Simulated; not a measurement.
Simulated powder pattern, Cu Kα, λ = 1.54184 Å (kinematic, ideal powder, no thermal factors, no anomalous dispersion; the 30 strongest lines at most, above 1 %, up to 2θ = 90°):

| 2θ (°) | d (Å) | I/Imax (%) |
|---|---|---|
| 25.60 | 3.480 | 24 |
| 32.84 | 2.727 | 100 |
| 45.13 | 2.009 | 5.1 |
| 49.06 | 1.857 | 32 |
| 49.92 | 1.827 | 30 |
| 52.60 | 1.740 | 29 |
| 62.68 | 1.482 | 15 |
| 63.56 | 1.464 | 5.4 |
| 69.69 | 1.349 | 2.7 |
| 71.76 | 1.315 | 2.5 |
| 75.44 | 1.260 | 17 |
| 81.33 | 1.183 | 1.7 |
| 86.19 | 1.128 | 12 |
| 86.85 | 1.122 | 6.0 |
| 86.98 | 1.120 | 13 |

The pattern belongs to a structure relaxed with PBEsol in a plane-wave PAW code.

Task: Which of these materials gives this?
A) BAs, CsCl type
B) TaAs, CsCl type
C) GaAs, P6_222 (Ga on 3d, As on 3c)
D) Eu, P6_3/mmc (Eu on 2d)

Result: C, GaAs, P6_222 (Ga on 3d, As on 3c)

Task: Give the lattice parameters.

Result: a = 4.018 Å, c = 8.782 Å.

The start of the workflow was typed in or built on a structure type; neither database checked (COD, Materials Project) lists it. It is not the phase usual at ambient conditions (space group No. 216). Symmetry was held in the PBEsol relaxation; whether a distortion lowers the energy is not shown.

Potentials: the earlier of the program's two PAW sets. The files were generated under PBE; for other functionals the program regenerates the frozen cores, and for LDA and PBEsol the local potential too.
